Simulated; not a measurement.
AlB2 (space group P6/mmm)

```
CELL_PARAMETERS angstrom
      3.00790     0.00000     0.00000
     -1.50395     2.60492     0.00000
      0.00000     0.00000     3.28978
ATOMIC_POSITIONS crystal
  Al 0.00000 0.00000 0.00000
  B  0.66667 0.33333 0.50000
  B  0.33333 0.66667 0.50000
```

Equation-of-state scan: isotropic scaling of the cell above, V₀ being its volume. Symmetry pins the atoms to their sites.

These are PBE (plane waves to 420 eV, PAW, scalar-relativistic) values and carry that method's errors. k mesh 18×18×14 (Γ-centred), Fermi-Dirac smearing 0.05 eV. Energies are smeared free energies. Stress and pressure are positive under compression. AlB2 was relaxed with its symmetry unable to fall. ΔE is measured from the relaxed starting cell.

Question: What ΔE (meV/atom) and P (GPa) does the calculation give at V/V₀ = 0.940, 0.955, 0.970, 0.985, 1.015, 1.030, 1.045, 1.060?

Answer: 
| V/V₀ | ΔE (meV/atom) | P (GPa) |
|---|---|---|
| 0.940 | 20 | 13.2 |
| 0.955 | 11 | 9.5 |
| 0.970 | 5 | 6.1 |
| 0.985 | 1 | 3.0 |
| 1.015 | 1 | -2.7 |
| 1.030 | 4 | -5.3 |
| 1.045 | 10 | -7.7 |
| 1.060 | 17 | -9.9 |

(Under strain, the slope of the energy per volume gives the stress and its curvature an elastic modulus.)
